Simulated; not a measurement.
# La₄MgMo₂O₁₂: a ladder of calculations

Cell of run 1: a Materials Project structure (computed, not necessarily an observed phase), atoms as given.

```
La Mg Mo O
1.0
     5.64826    0.00000    0.00000
    -0.08965    5.93145    0.00000
    -0.31278   -0.15991    8.01247
La Mg Mo O
4 1 2 12
Direct
  0.49125 0.07052 0.26509
  0.04002 0.56467 0.25778
  0.50875 0.92948 0.73491
  0.95998 0.43533 0.74222
  0.00000 0.00000 0.00000
  0.50000 0.50000 0.00000
  0.00000 0.00000 0.50000
  0.10013 0.03723 0.75019
  0.16114 0.27838 0.45133
  0.21515 0.29771 0.06181
  0.29695 0.83090 0.45119
  0.30511 0.78388 0.06702
  0.37681 0.53189 0.77716
  0.89987 0.96276 0.24981
  0.83886 0.72162 0.54866
  0.78485 0.70229 0.93819
  0.62319 0.46811 0.22284
  0.69489 0.21612 0.93298
  0.70305 0.16910 0.54881
```

Atoms are numbered from 1 in the order listed; like atoms form one site, named after its first atom.

All runs are DFT with the program (plane waves and PAW, scalar-relativistic unless spin–orbit coupling is named, Γ-centred meshes, Fermi–Dirac smearing where given) in this cell. Start moments of run 1 as typed (μB): 1 on each Mo, none on the rest. Antiparallel start moments (μB): 0 0 0 0 0 -1 1 0 0 0 0 0 0 0 0 0 0 0 0 by atom.

Run 1: PBE, parallel start moments, atoms as given; 420 eV, 4×4×3 k-points, smearing 0.02 eV.
Run 2: r2SCAN, parallel start moments, atoms as given; 500 eV, 4×4×3 k-points, smearing 0.02 eV.
Run 3: PBE, antiparallel start moments, atoms as given; 420 eV, 4×4×3 k-points, smearing 0.02 eV.

```csv
run,La1 V_zz (η),Mo6 V_zz (η),Mo7 V_zz (η),O8 V_zz (η),O11 V_zz (η),absolute moment (μB)
1,-9.24 (0.81),-5.17 (0.31),-7.55 (0.84),3.57 (0.16),1.19 (0.62),2.2
2,?,?,?,?,?,?
3,-9.24 (0.81),-5.17 (0.31),-7.55 (0.84),3.57 (0.16),1.19 (0.62),2.2
```

V_zz in 10²¹ V/m²; 5 of the 11 sets of like atoms are followed.

Question: Estimate the row of run 2.

Answer: La1: -9.54 (0.80); Mo6: -4.72 (0.42); Mo7: -7.40 (0.79); O8: 3.74 (0.28); O11: 1.53 (0.76); absolute moment (μB): 2.4. It lies nearest to run 1, from whose tensors on these sites it differs by 0.87 at most (largest principal value of the difference, on Mo7). Taken one at a time, the functional (r2SCAN with its higher cutoff) moves the tensors on these sites by up to 0.87 (largest principal value of the change, on Mo7), the magnetic start by 0.00.

Without spin–orbit coupling (the program notes it for La and Mo) the gradients can shift by some per cent, and by up to a factor of two, as the program warns. The magnetic order is the one that the run reached from its start moments, not necessarily the measured one. For run 2: All moments are parallel here, as the start or the cell imposes; many such compounds order antiparallel, where fields and spin densities carried over to other atoms largely cancel. In runs 1, 2 the program didn't check the stability of the electronic state in full, so a lower one may lie near. In runs 1, 3 the gap is small for the k-mesh or the smearing, and small gradients can still move by 0.1 × 10²¹ V/m² or more. In runs 1, 2, 3 the atoms aren't at the calculated equilibrium (largest force 0.72, 1.1, 0.72 eV/Å). The cell isn't the equilibrium one in run 2 (calculated pressure -5 GPa), and the entry's cell may itself be off.

Run times: 3 timed runs behind this (inputs of 19 atoms) took 2.7 to 8.4 min of wall time each, on 2 threads of Arm Neoverse V1. Launch command: `dft run input.yaml --threads 2 --pin off --max-ram 5120MiB --backend cpu --events-out ev --progress --plain --runs-dir out`. The hosts were shared, so the times are rough. The program was a development build.
